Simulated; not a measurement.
Values for one crystal, relaxed and computed with PBEsol (plane waves, PAW); other levels are named.

- Volume per atom = 18.41 Å³
- Electronic character = metallic (no gap)
- Gap with spin–orbit coupling = none (metallic)
- Pressure derivative B′ = 5.6
- Zone-centre stability = no imaginary mode at Γ
- Highest zone-centre frequency = 177 cm⁻¹
- Density of states at the Fermi level = 0.26 states/eV per atom (mean over ±0.08 eV)

Pick the material that matches.
A. Os, hcp (Mg type)
B. Ir, fcc (Cu type)
C. Rh, fcc (Cu type)
D. Ag, β-Sn type

D, Ag, β-Sn type

Space group I4_1/amd (β-Sn type). The start of the workflow was typed in or built on a structure type; neither database checked (COD, Materials Project) lists it. It is not the phase usual at ambient conditions (space group No. 225). Symmetry was held in the PBEsol relaxation. The run is not spin-polarised. As this level gives no gap, phonon frequencies hold no LO–TO term and depend on the k-mesh and smearing (Fermi–Dirac, 0.1 eV here). Scalar-relativistic: spin–orbit coupling is off unless named, which matters more the heavier the elements.

Potentials: the earlier of the program's two PAW sets. The files were generated under PBE; for other functionals the program regenerates the frozen cores, and for LDA and PBEsol the local potential too.
